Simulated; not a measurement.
# How far is this GeF2 from the hull?

These are results of DFT PBE, scalar-relativistic, plane waves, PAW, not measurements. All cells share a 420 eV cutoff and Γ-centred k meshes spaced at most about 0.3 Å⁻¹ (about 0.25 or finer for metals, 2π included). No spin polarisation.

Formation energies are uncorrected and refer to the elements' standard structures at the same level (F₂ as a molecule).

These are static total energies at zero pressure. Weakly bound directions are ill-defined at this level, which has no dispersion term (Pmmm, P2_12_12_1), and this can change margins and order among such cells.

The competitors are the elements and 5 reference phases of this chemical system (from databases or known types: Ge3F8, Ge5F12, Ge7F16, GeF2, GeF4), relaxed at the same level; other known phases may be missing.

The candidate was reached from: random cell.

```yaml
crystal:
  lattice:
    - [2.84755, 0.00000, 0.00000]
    - [0.00000, 3.02037, 0.00000]
    - [0.00000, 0.00000, 6.75162]
  atoms:
    - { symbol: Ge, position: [0.50000, 0.00000, 0.00000] }
    - { symbol: F, position: [0.50000, 0.00000, 0.73579] }
    - { symbol: F, position: [0.50000, 0.00000, 0.26421] }
```

Problem. Where does it stand against these competitors?

Solution. Not the lowest form: another structure of the same formula lies lower. Its formation energy is -1.285 eV/atom. The lowest competing phase at this composition is this:

| phase | space group | source | share of atoms | ΔE_f (eV/atom) |
| --- | --- | --- | --- | --- |
| GeF2 | P2_12_12_1 (No. 19) | COD | 1.0000 | -2.094 |

The candidate lies 0.81 eV/atom above this phase. The candidate matches no cell in the subsets of the Crystallography Open Database and the Materials Project at hand. The margin is far too high for a likely synthesis.
